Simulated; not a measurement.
**NiF$_{2}$: which magnetic state is lowest?**

Method: DFT PBE+U, scalar-relativistic, plane waves, PAW.

```
CELL_PARAMETERS angstrom
4.58494 0.00000 0.00000
0.00000 4.67633 0.00000
0.00000 0.00000 3.07954
ATOMIC_POSITIONS crystal
Ni 0.00000 0.00000 0.00000
Ni 0.50000 0.50000 0.50000
F 0.28789 0.31917 0.00000
F 0.21211 0.81917 0.50000
F 0.71211 0.68083 0.00000
F 0.78789 0.18083 0.50000
```

The plane-wave cutoff is 420 eV and the Γ-centred k-mesh is 6×6×8. The occupation rule is Gaussian smearing, 0.02 eV. The U_eff on Löwdin-orthogonalised atomic d orbitals is Ni 6.2 eV, the list of starting moments (μB, in atom order) is 2 2 0 0 0 0 and the check for lower electronic states after the SCF is on.

Signs run over the atoms with starting moments. The large starts are 3.5 3.5 0 0 0 0 μB. The small starts are 0.5 0.5 0 0 0 0 μB. Site moments are spin moments in atom-centred spheres that scale with the neighbour distance. The states are those that the runs reached from these starts; a lower one can exist.

Q: Starts tried: no spin; ferromagnetic; large parallel starting moments; antiferromagnetic in the cell, signs +-; small parallel starting moments. Which state comes out lowest, and what are the moments?

A: The lowest state is antiferromagnetic, reached from the start “antiferromagnetic in the cell, signs +-”, with site moments (μB) Ni +1.74, Ni -1.74.

| start | ends | energy above lowest (meV/atom) | site moments (μB) | gap on mesh (eV) | P (GPa) |
| --- | --- | --- | --- | --- | --- |
| no spin | non-magnetic | 832 | none over 0.05 | 0.84 | 6.0 |
| ferromagnetic | ferromagnetic | 6.34 | Ni +1.76 (×2), F +0.08 (×4) | 4.71 | 8.6 |
| large parallel starting moments | ferromagnetic | 6.34 | Ni +1.76 (×2), F +0.08 (×4) | 4.71 | 8.6 |
| antiferromagnetic in the cell, signs +- | antiferromagnetic | 0.00 | Ni +1.74, Ni -1.74 | 5.18 | 8.3 |
| small parallel starting moments | ferromagnetic | 6.34 | Ni +1.76 (×2), F +0.08 (×4) | 4.71 | 8.6 |

Cost: 5 runs of about 2.8 core-minutes in all, on Intel Xeon 6975P-C (Granite Rapids) (shared hosts).